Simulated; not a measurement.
A run. Input:

Input:
```yaml
crystal:
  lattice:
    - [4.3341210607, 0.0, 0.0]
    - [0.0, 8.8732744911, 0.0]
    - [0.0, 0.0, 14.2132520713]
  atoms:
    - { symbol: S, position: [0.01268846, 0.3284551676, 0.8832837051] }
    - { symbol: S, position: [0.98731154, 0.6715448324, 0.1167162949] }
    - { symbol: S, position: [0.98731154, 0.6715448324, 0.8832837051] }
    - { symbol: S, position: [0.01268846, 0.3284551676, 0.1167162949] }
    - { symbol: S, position: [0.51268846, 0.1715448324, 0.6167162949] }
    - { symbol: S, position: [0.48731154, 0.8284551676, 0.3832837051] }
    - { symbol: S, position: [0.48731154, 0.8284551676, 0.6167162949] }
    - { symbol: S, position: [0.51268846, 0.1715448324, 0.3832837051] }
    - { symbol: S, position: [0.5, 0.5, 0.2690557569] }
    - { symbol: S, position: [0.5, 0.5, 0.7309442431] }
    - { symbol: S, position: [0.0, 0.0, 0.2309442431] }
    - { symbol: S, position: [0.0, 0.0, 0.7690557569] }
    - { symbol: S, position: [0.2559458319, 0.7103237978, 0.0] }
    - { symbol: S, position: [0.7440541681, 0.2896762022, 0.0] }
    - { symbol: S, position: [0.7559458319, 0.7896762022, 0.5] }
    - { symbol: S, position: [0.2440541681, 0.2103237978, 0.5] }
    - { symbol: S, position: [0.7423700132, 0.8654953805, 0.8570355016] }
    - { symbol: S, position: [0.2576299868, 0.1345046195, 0.1429644984] }
    - { symbol: S, position: [0.2576299868, 0.1345046195, 0.8570355016] }
    - { symbol: S, position: [0.7423700132, 0.8654953805, 0.1429644984] }
    - { symbol: S, position: [0.2423700132, 0.6345046195, 0.6429644984] }
    - { symbol: S, position: [0.7576299868, 0.3654953805, 0.3570355016] }
    - { symbol: S, position: [0.7576299868, 0.3654953805, 0.6429644984] }
    - { symbol: S, position: [0.2423700132, 0.6345046195, 0.3570355016] }
kpoints:
  mp_grid: { grid: [7, 3, 2] }
  band_path:
    path:
      - [[0.0, 0.0, 0.0], [0.5, 0.0, 0.0], [0.5, 0.5, 0.0], [0.0, 0.5, 0.0], [0.0, 0.0, 0.0], [0.0, 0.0, 0.5], [0.5, 0.0, 0.5], [0.5, 0.5, 0.5], [0.0, 0.5, 0.5], [0.0, 0.0, 0.5]]  # Γ-X-S-Y-Γ-Z-U-R-T-Z
      - [[0.5, 0.0, 0.0], [0.5, 0.0, 0.5]]  # X-U
      - [[0.0, 0.5, 0.0], [0.0, 0.5, 0.5]]  # Y-T
      - [[0.5, 0.5, 0.0], [0.5, 0.5, 0.5]]  # S-R
      - [VBM, CBM]
    npoints: 5
basis: { xc_grid: 2 }
hamiltonian:
  xc: lda
  pseudopotentials: { kind: paw }
scf:
  n_extra_bands: 40
  convergence: { dr2_threshold: 0.0000000001 }
  occupations: { method: fixed }
checkpoint: { write: static.run }
output:
  forces: true
  stress: true
  eigenvalues: true
  cutoff_correction: 700 eV
  dos:
    e_range: [-15.0, 12.0]
    de: 0.05
    nscf_kmesh: { grid: [10, 5, 3] }
    projected: { site_lists: { cell: [S] } }
```

Output (shortened):

```
Pseudopotential: S, paw, valence charge 6
Functional definition: SPW92
Crystal: 24 atoms, lattice volume = 546.611 Å³
Basis set: ecut = 420 eV, 10709 PW (Γ), exchange–correlation on 60×120×192 points (8 copies of the dense FFT grid, shifted against one another)
Bands: 112, of which v1, the nominal top of the filled ones, is band 72 counted from 1 (71 counted from 0)
Symmetry: 8 space group operations
Space group: Pnnm (ITA 58), of the structure as read, at distance tolerance 8.2e-5 Å
k-points: 16 of 42
SCF iter   1: F=—  HF=-20867.539156 eV  |F-HF|=—  |Δ(HF+E_count)|=         —  Δρ=5.77e-3  dr2=1.33e-1  ethr=1.77e-3  ⟨swp⟩=5.0  Hψ=6990  notcnv=0  defer=560
preconditioner: auto → Resta (q_TF=auto, 2.184 Å⁻¹)
SCF iter   2: F=—  HF=-20867.517314 eV  |F-HF|=—  |Δ(HF+E_count)|=   2.18e-2  Δρ=3.17e-3  dr2=3.79e-2  ethr=9.24e-5  ⟨swp⟩=1.9  Hψ=2092  notcnv=0  defer=598
SCF iter   3: F=—  HF=-20867.510969 eV  |F-HF|=—  |Δ(HF+E_count)|=   6.34e-3  Δρ=6.38e-4  dr2=4.96e-3  ethr=2.63e-5  ⟨swp⟩=2.8  Hψ=2248  notcnv=0  defer=608
SCF iter   4: F=—  HF=-20867.510173 eV  |F-HF|=—  |Δ(HF+E_count)|=   7.96e-4  Δρ=1.84e-4  dr2=1.87e-4  ethr=3.44e-6  ⟨swp⟩=2.0  Hψ=2028  notcnv=0  defer=608
SCF iter   5: F=—  HF=-20867.510238 eV  |F-HF|=—  |Δ(HF+E_count)|=   6.46e-5  Δρ=3.88e-5  dr2=1.10e-5  ethr=1.30e-7  ⟨swp⟩=2.0  Hψ=2233  notcnv=0  defer=532
SCF iter   6: F=—  HF=-20867.510260 eV  |F-HF|=—  |Δ(HF+E_count)|=   2.26e-5  Δρ=1.22e-5  dr2=1.23e-6  ethr=7.64e-9  ⟨swp⟩=2.8  Hψ=2302  notcnv=0  defer=532
SCF iter   7: F=—  HF=-20867.510261 eV  |F-HF|=—  |Δ(HF+E_count)|=   5.65e-7  Δρ=4.82e-6  dr2=2.91e-7  ethr=8.54e-10  ⟨swp⟩=2.0  Hψ=2002  notcnv=0  defer=532
SCF iter   8: F=—  HF=-20867.510261 eV  |F-HF|=—  |Δ(HF+E_count)|=   2.49e-8  Δρ=1.71e-6  dr2=3.51e-8  ethr=2.02e-10  ⟨swp⟩=2.0  Hψ=2040  notcnv=0  defer=532
SCF iter  10: F=-20867.510261 eV  HF=-20867.510261 eV  |F-HF|=4.37e-11  |Δ(HF+E_count)|=  4.40e-10  Δρ=1.05e-7  dr2=9.81e-11  ethr=1.00e-12  ⟨swp⟩=13.9  Hψ=13183  notcnv=0
SCF 1 converged in 10 iterations: F = -20867.510261 eV  dr2 = 9.81e-11
NSCF: frozen V_eff on 64 k-points
NSCF: frozen V_eff on 64 k-points
NSCF: frozen V_eff on 64 k-points
NSCF: frozen V_eff on 64 k-points
NSCF: frozen V_eff on 34 k-points
NSCF: frozen V_eff on 14 k-points
NSCF: frozen V_eff on 14 k-points
NSCF: frozen V_eff on 14 k-points
NSCF: frozen V_eff on 14 k-points
NSCF: frozen V_eff on 70 k-points
NSCF: frozen V_eff on 36 k-points
SCF converged after 10 iterations
Free energy (F): -20867.510261 eV
Harris-Foulkes:  -20867.510261 eV  (|F-HF|=4.37e-11)
Internal energy: -20867.510261 eV  (E = F + TS)
E sigma→0 (E₀):  -20867.510261 eV
Estimated correction to a cutoff of 700 eV: -0.021182 eV
Fermi energy:    3.912218 eV
--- Per-component energies (eV) ---
  E_band       = -353.473066
  E_kinetic    = 2559.514098
  E_local      = -3745.428561  (includes V_loc(G=0)·N_el)
  E_nonlocal   = 721.125821
  E_hartree    = 1167.373535
  E_xc         = -2297.981098
  E_vxc        = -2089.825122  (∫ρ·V_xc dr)
  E_paw        = -13650.983771  (= ΣΔE_a)
  E_vpaw       = -133.606466  (= ΣTr[D̂ρ^β])
  E_aug_tail   = 0.000036  (compensation charges beyond the density's cutoff)
  E_ewald      = -5624.807061
  E_core_change = 3.676741  (= ΣΔE_core)
  E_smearing   =  0.000000  (= −TS)
  E_closure    =  0.000000  (closes the sum)
  Σ components = -20867.510261   (vs F -20867.510261, Δ=0.00e0)
  [band-id]    e_kinetic+e_local+e_nonlocal+2·e_hartree+e_vxc+e_vpaw+e_augmentation_tail = -353.473124   (vs E_band -353.473066, Δ=-5.79e-5)
--- Forces (eV/Å), atoms counted from 1 ---
  atom   1  S      0.00103434    -0.00012295    -0.00276881
  atom   2  S     -0.00103434     0.00012295     0.00276881
  atom   3  S     -0.00103434     0.00012295    -0.00276881
  atom   4  S      0.00103434    -0.00012295     0.00276881
  atom   5  S      0.00103434     0.00012295     0.00276881
  atom   6  S     -0.00103434    -0.00012295    -0.00276881
  atom   7  S     -0.00103434    -0.00012295     0.00276881
  atom   8  S      0.00103434     0.00012295    -0.00276881
  atom   9  S      0.00000000     0.00000000    -0.00170271
  atom  10  S      0.00000000     0.00000000     0.00170271
  atom  11  S      0.00000000     0.00000000     0.00170271
  atom  12  S      0.00000000     0.00000000    -0.00170271
  atom  13  S     -0.00034966    -0.00057950     0.00000000
  atom  14  S      0.00034966     0.00057950     0.00000000
  atom  15  S     -0.00034966     0.00057950     0.00000000
  atom  16  S      0.00034966    -0.00057950     0.00000000
  atom  17  S      0.00061248    -0.00053965    -0.00104953
  atom  18  S     -0.00061248     0.00053965     0.00104953
  atom  19  S     -0.00061248     0.00053965    -0.00104953
  atom  20  S      0.00061248    -0.00053965     0.00104953
  atom  21  S      0.00061248     0.00053965     0.00104953
  atom  22  S     -0.00061248    -0.00053965    -0.00104953
  atom  23  S     -0.00061248    -0.00053965     0.00104953
  atom  24  S      0.00061248     0.00053965    -0.00104953
  max |Σ_I F_I| component: 3.69e-18 eV/Å
--- Stress (GPa, compression-positive) ---
       -0.001300       0.000000       0.000000
        0.000000       0.000871       0.000000
        0.000000       0.000000       0.003627
  P = ⅓ Tr σ = 0.0011 GPa (0.011 kbar)
--- Band table (eV; the first three rows and the last of 16) ---
  k-point 0: bands = ["-12.7431", "-12.5599", "-12.3208", "-12.1495", "-12.0924", "-12.0889", "-11.1994", "-11.0706", "-11.0546", "-10.9130", "-9.8224", "-9.4441", "-9.2440", "-9.1665", "-7.5554", "-7.3306", "-7.2750", "-7.1908", "-5.8547", "-5.6057", …
  k-point 1: bands = ["-12.6742", "-12.6742", "-12.1812", "-12.1812", "-12.1223", "-12.1223", "-11.1439", "-11.1439", "-10.9839", "-10.9839", "-9.6333", "-9.6333", "-9.2034", "-9.2034", "-7.4064", "-7.4064", "-7.2643", "-7.2643", "-5.7775", "-5.7775", …
  k-point 2: bands = ["-12.6613", "-12.5420", "-12.2587", "-12.2563", "-12.1957", "-12.1361", "-11.0954", "-11.0799", "-11.0229", "-11.0151", "-9.5894", "-9.3882", "-9.2553", "-9.2153", "-7.5133", "-7.4796", "-7.4170", "-7.3356", "-5.7132", "-5.6300", …
  k-point 15: bands = ["-12.3508", "-12.3499", "-12.0334", "-12.0313", "-11.9748", "-11.9743", "-11.0056", "-10.9996", "-10.9590", "-10.9541", "-9.6385", "-9.6382", "-9.3744", "-9.3732", "-7.8382", "-7.8243", "-7.7943", "-7.7786", "-5.9222", "-5.9147", …
```

Cost: about 16 core-minutes (a rough figure) on shared cores.

The workflow started from a Materials Project entry (that database holds measured and hypothetical structures alike); the Crystallography Open Database files this formula in space group No. 58, but the cells were not matched. It is not the phase usual at ambient conditions (space group No. 70). Symmetry was held in the LDA relaxation; whether a distortion lowers the energy is not shown. A crystal of weakly bound molecules computed without a dispersion correction: the cell and the soft elastic constants depend strongly on that.

Potentials: the later of the program's two PAW sets.

The program is a plane-wave DFT code.
